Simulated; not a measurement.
**What settings do to one calculation: Na started on a Sr site next to an O vacancy in cubic perovskite SrTiO3, 19 atoms, charge +1**

unnamed code (PAW, plane waves), atoms fixed. The base input:

```yaml
crystal:
  lattice:
    - [7.782821, 0.000000, 0.000000]
    - [0.000000, 7.782821, 0.000000]
    - [0.000000, 0.000000, 3.891410]
  atoms:
    - { symbol: Sr, position: [0.002459, 0.998666, 0.018328] }
    - { symbol: Sr, position: [0.025102, 0.496554, 0.978587] }
    - { symbol: Sr, position: [0.484200, 0.971186, 0.001603] }
    - { symbol: Na, position: [0.492385, 0.517826, 0.009576] }
    - { symbol: Ti, position: [0.268073, 0.258362, 0.479539] }
    - { symbol: Ti, position: [0.233607, 0.724454, 0.504020] }
    - { symbol: Ti, position: [0.748961, 0.244343, 0.569285] }
    - { symbol: Ti, position: [0.728649, 0.772188, 0.534988] }
    - { symbol: O, position: [0.265626, 0.745399, 0.983112] }
    - { symbol: O, position: [0.747161, 0.273298, 0.006528] }
    - { symbol: O, position: [0.740498, 0.759715, 0.989006] }
    - { symbol: O, position: [0.997133, 0.264931, 0.541753] }
    - { symbol: O, position: [0.005757, 0.769899, 0.547564] }
    - { symbol: O, position: [0.503014, 0.262906, 0.539963] }
    - { symbol: O, position: [0.506396, 0.730625, 0.509720] }
    - { symbol: O, position: [0.273921, 0.001399, 0.513226] }
    - { symbol: O, position: [0.273483, 0.474003, 0.491925] }
    - { symbol: O, position: [0.763481, 0.005887, 0.497861] }
    - { symbol: O, position: [0.755361, 0.475410, 0.551407] }
kpoints:
  mp_grid: { grid: [2, 2, 2], shift: [0.5, 0.5, 0.5] }
hamiltonian:
  xc: pbesol
total_charge: 1
scf:
  occupations: { method: fermi_dirac, width: 0.01 }
output:
  forces: true
  eigenvalues: true
  populations: true
  charged_corrections: { epsilon: 300 }
  write_density: true
  write_potential: true
  elf: true
  volumetric_format: npy
```

Command:

```sh
dft run in.yaml --threads 8 --pin off --max-ram 13300MiB --runs-dir r --events-out ev --progress --plain
```

It converged in 15 iterations and 1.3 s of wall time on 8 threads of an EPYC 9R45 processor, on a host shared with other runs; peak host memory 0.83 GiB; largest force component 5.06 eV/Å. The cutoff was the default, 420 eV. The base isn't a converged reference: it has few k points, and its atoms are unrelaxed. Each run below changes the keys shown and caps the iterations.

```csv
run,changed,ending,iterations,free energy less the base (meV per atom),rms change of forces (eV/Å),change of pressure (GPa),"wall time (s, shared host)"
1,"dr2_threshold 1e-05, mixing algorithm linear, width 2.0 eV, max_iter 80",refused,–,–,–,–,–
2,"accuracy low (cutoff and grids as in the base), max_iter 100",converged,15,0.0,0.000,–,1 CPU
3,"max_iter 90, total_charge 7",converged,16,other zero,1.411,–,1.4 CPU
4,"ecutwfc 180 eV, max_iter 50, k points a 2×2×1 mesh centred on Γ",converged,18,9017.4,3.847,–,0.6 CPU
5,"max_iter 80, total_charge -1",converged,10,other zero,1.103,–,0.9 CPU
6,"ecutrho_ratio 6, max_iter 80, total_charge 2",converged,14,other zero,0.482,–,1.3 CPU
```

«Other zero»: another functional, charge or dispersion term moves the zero of energy, so the difference says nothing of accuracy.

Question: Which changes leave the result alone, and which of the same physical model moves the forces most?

Answer: The forces move by under 0.002 eV/Å in run 2. Run 4 (ecutwfc 180 eV, max_iter 50, k points a 2×2×1 mesh centred on Γ) moves them most among the runs with the same functional, charge and dispersion term, by 3.847 eV/Å.

Question: Why did some runs give no result?

Answer: - run 1: YAML parse error: error: line 35 column 24: unknown variant `linear`, expected one of auto, anderson, broyden, msr1
